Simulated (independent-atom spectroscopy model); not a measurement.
**CsNiCl₃: electron backscattering and penetration**

Material: CsNiCl₃, density 3.738 g/cm³ (from a cell in the Crystallography Open Database). Simulated by single-scattering Monte Carlo in a thick homogeneous target (6000 tracks per energy, so values carry statistical noise): Dirac partial-wave elastic cross sections of free atoms and continuous slowing down by the Joy-Luo formula, without straggling or secondary electrons. Tracks are followed down to 3 % of the beam energy or 100 eV, whichever is larger.

Beam tilt 60° from the normal.

| beam (keV) | backscatter coefficient | mean exit energy / beam energy | depth holding 99 % of tracks (nm) | median deposition depth (nm) | radius holding 90 % of exits (nm) |
| --- | --- | --- | --- | --- | --- |
| 10 | 0.51 | 0.77 | 710 | 180 | 440 |
| 15 | 0.51 | 0.79 | 1400 | 360 | 850 |
| 25 | 0.52 | 0.79 | 3100 | 860 | 2000 |

Run: 1.6 s of CPU time on 1 thread of Intel(R) Xeon(R) Processor @ 2.60GHz (shared host), peak memory 0.87 GiB.
